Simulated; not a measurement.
Data:

Mn$_{3}$Ge:
```xyz
4
Lattice="0.0000 2.8348 2.8348 2.8348 0.0000 2.8348 2.8348 2.8348 0.0000" Properties=species:S:1:pos:R:3 pbc="T T T"
Mn     1.4174     1.4174     1.4174
Mn     4.2523     4.2523     4.2523
Mn     2.8348     2.8348     2.8348
Ge     0.0000     0.0000     0.0000
```
The run is spin-polarised; directions of the spins, atom by atom: ↓ ↓ ↑ 0.

This is the PBEsol-relaxed structure.

### Question
All from the unnamed program at the PBEsol level (PAW), unless another level is named. Predict the electronic character.

### Answer
metallic (no gap).

### Question
Give the density of states at the Fermi level.

### Answer
0.64 states/eV per atom (mean over ±0.08 eV).

### Question
Predict the formation energy from the elements (no fitted shifts).

### Answer
-0.10 eV/atom.

Space group Fm-3m. The first step of the workflow began from a Materials Project structure, measured or hypothetical; the Crystallography Open Database copy checked does not list it. Its standing as an ambient phase is unchecked. Symmetry was held in the PBEsol relaxation, as lowered by the spin order; its stability against distortions is not shown here. Magnetic state: ferrimagnetic, chosen from 4 collinear starts compared on coarse meshes (ties went to the first, and starts can fall back to one state), not a proven ground state. The references are the lowest solids computed at this level, not always the standard phases. Scalar-relativistic: spin–orbit coupling is off unless named, which matters more the heavier the elements.

Potentials: the later of the program's two PAW sets.
